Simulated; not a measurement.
A starting guess for SiMo$_{3}$:

```yaml
crystal:
  lattice:
    - [0.00000, 3.34157, 3.34157]
    - [3.34157, 0.00000, 3.34157]
    - [3.34157, 3.34157, 0.00000]
  atoms:
    - { symbol: Si, position: [0.00000, 0.00000, 0.00000] }
    - { symbol: Mo, position: [0.50000, 0.50000, 0.50000] }
    - { symbol: Mo, position: [0.25000, 0.25000, 0.25000] }
    - { symbol: Mo, position: [0.75000, 0.75000, 0.75000] }
```

### Question
What pressure does PBE in a plane-wave PAW code find here?

### Answer
-33.0 GPa.

### Question
Cell and atoms are relaxed under the start's symmetry. What changes?

### Answer
The volume shrinks by 20.2 % and the energy changes by -477 meV/atom; space group Fm-3m. Structure at the end of this first relaxation, on a coarse k-mesh:
```yaml
crystal:
  lattice:
    - [0.00000, 3.09881, 3.09881]
    - [3.09881, 0.00000, 3.09881]
    - [3.09881, 3.09881, 0.00000]
  atoms:
    - { symbol: Si, position: [0.00000, 0.00000, 0.00000] }
    - { symbol: Mo, position: [0.50000, 0.50000, 0.50000] }
    - { symbol: Mo, position: [0.25000, 0.25000, 0.25000] }
    - { symbol: Mo, position: [0.75000, 0.75000, 0.75000] }
```

A made-up cell: these elements were put on the sites of a structure type; neither database checked (COD, Materials Project) lists it. COD files the formula under space group No. 223, so this cell is another polymorph or a model. Whether it is the stable phase at ambient conditions was not checked. The cell was relaxed with PBE under the symmetry of its start; its stability against distortions is not shown here. The run is not spin-polarised.

Potentials: the earlier of the program's two PAW sets.
